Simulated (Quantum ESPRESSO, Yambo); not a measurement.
CuI: DFT and GW levels

```
CELL_PARAMETERS angstrom
      4.24370     0.00000     0.00000
     -2.12185     3.67515     0.00000
      0.00000     0.00000     6.98836
ATOMIC_POSITIONS crystal
  Cu 0.66667 0.33333 0.87268
  Cu 0.33333 0.66667 0.37268
  I  0.66667 0.33333 0.50232
  I  0.33333 0.66667 0.00232
```

The geometry is that of Materials Project entry mp-569346, symmetrised and not relaxed again.

Starting point: PBE (pw.x of Quantum ESPRESSO, ONCV potentials, without SOC). G0W0 in Yambo: 3×3×2 Γ-centred k mesh, bands 9 to 206 and a 8 Ry block in the screening, 206 bands in G with the Bruneval-Gonze terminator, plasmon pole fitted at 27.2 eV.

```
Property                                         Result
----------------------------------------------  -------
PBE gap along the band path                     1.19 eV
PBE gap between the mesh's edge points (Γ → Γ)  1.19 eV
G0W0 gap between the same points                1.91 eV
```

| k point | band | E PBE (eV) | E QP (eV) | shift (eV) | Z |
|---|---|---|---|---|---|
| Γ | VB | 0.00 | -0.49 | -0.49 | 0.75 |
| Γ | CB | 1.19 | 1.42 | 0.23 | 0.81 |
| A | VB | -0.41 | -0.95 | -0.54 | 0.75 |
| A | CB | 2.36 | 2.61 | 0.25 | 0.81 |
| K | VB | -1.26 | -1.85 | -0.60 | 0.73 |
| K | CB | 3.21 | 3.18 | -0.03 | 0.81 |
| H | VB | -1.12 | -1.71 | -0.59 | 0.73 |
| H | CB | 3.24 | 3.50 | 0.26 | 0.80 |

Energies count from the PBE valence-band maximum.

Nearest settings tried, and what they do to the gap: 134 bands in W, 134 bands in G: +50 meV; 7 Ry block (251 vectors against 299): +12 meV; 3×3×1 mesh: -89 meV. So the settings aren't converged at that level. The k mesh is coarse.

Without spin-orbit coupling, band edges of such heavy elements can be off by tenths of an eV. The filled Cu 3d shell has no Hubbard U; semilocal functionals place it too high.

This is not the ordinary phase of the substance.
